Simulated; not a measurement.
Si in space group P6_3/mmc (No. 194; Si on 4f) under volume change, the unnamed program at the LDA level (PAW), shape and atoms relaxed at each volume.

```json
[
 {"V (Å³/atom)": "17.915", "E − E(relaxed) (meV/atom)": "56.5", "P (GPa)": "11.08", "gap on the k-mesh (eV)": "0.05"},
 {"V (Å³/atom)": "18.506", "E − E(relaxed) (meV/atom)": "23.8", "P (GPa)": "6.80", "gap on the k-mesh (eV)": "0.13"},
 {"V (Å³/atom)": "19.097", "E − E(relaxed) (meV/atom)": "5.6", "P (GPa)": "3.13", "gap on the k-mesh (eV)": "0.20"},
 {"V (Å³/atom)": "19.687", "E − E(relaxed) (meV/atom)": "0.0", "P (GPa)": "0.00", "gap on the k-mesh (eV)": "0.27"},
 {"V (Å³/atom)": "20.278", "E − E(relaxed) (meV/atom)": "(withheld)", "P (GPa)": "(withheld)", "gap on the k-mesh (eV)": "(withheld)"},
 {"V (Å³/atom)": "20.868", "E − E(relaxed) (meV/atom)": "(withheld)", "P (GPa)": "(withheld)", "gap on the k-mesh (eV)": "(withheld)"},
 {"V (Å³/atom)": "21.459", "E − E(relaxed) (meV/atom)": "41.2", "P (GPa)": "-6.91", "gap on the k-mesh (eV)": "0.44"}
]
```

**Question.** Fill in the missing entries.

**Answer.** 
- 20.278, E − E(relaxed) (meV/atom): 5.1
- 20.278, P (GPa): -2.68
- 20.278, gap on the k-mesh (eV): 0.33
- 20.868, E − E(relaxed) (meV/atom): 19.3
- 20.868, P (GPa): -4.96
- 20.868, gap on the k-mesh (eV): 0.39

**Question.** What does a third-order Birch–Murnaghan fit give for V₀, B₀ and B′?

**Answer.** V₀ = 19.69 Å³/atom, B₀ = 96.3 GPa, B′ = 4.2.

The first step of the workflow began from a Materials Project structure, measured or hypothetical; the Crystallography Open Database copy checked does not list it. It is not the phase usual at ambient conditions (space group No. 227). Symmetry was held in the LDA relaxation; whether a distortion lowers the energy is not shown.

Potentials: the later of the program's two PAW sets.
